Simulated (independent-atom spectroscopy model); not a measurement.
Model calculation of the angle-resolved photoelectron peak ratio of a uniform film on a substrate, with effective attenuation lengths from TPP-2M inelastic mean free paths (nominal band gaps) corrected for elastic scattering by the single-scattering albedo, Dirac-Hartree-Slater cross sections, magic-angle geometry in the dipole approximation. Angles are from the surface normal. Film WSe₂ (9.03 g/cm³) on SiC (3.21 g/cm³), photon energy 9251.7 eV, peaks W 3p3/2 (film) and Si 1s (substrate).

Attenuation lengths: 7.79 nm for the film peak in the film, 8.23 nm for the substrate peak in the film and 11.2 nm in the substrate.

Q: The model is R = R∞·[1 − exp(−d/(L_f cos θ))]/exp(−d/(L_s cos θ)), with L_f and L_s the lengths of the film and substrate peaks in the film, and R∞ = 1.115 the ratio of the two bulk signals. How thick is the film?

| emission angle (°) | film/substrate ratio |
| --- | --- |
| 0 | 0.0858 |
| 10 | 0.0872 |
| 20 | 0.0915 |
| 30 | 0.0996 |
| 40 | 0.113 |
| 45 | 0.123 |
| 50 | 0.136 |
| 55 | 0.153 |

A: d = 0.58 nm. At normal emission 1 − exp(−d/L_f) = 0.0717 and exp(−d/L_s) = 0.932, which gives R ≈ 0.0858.
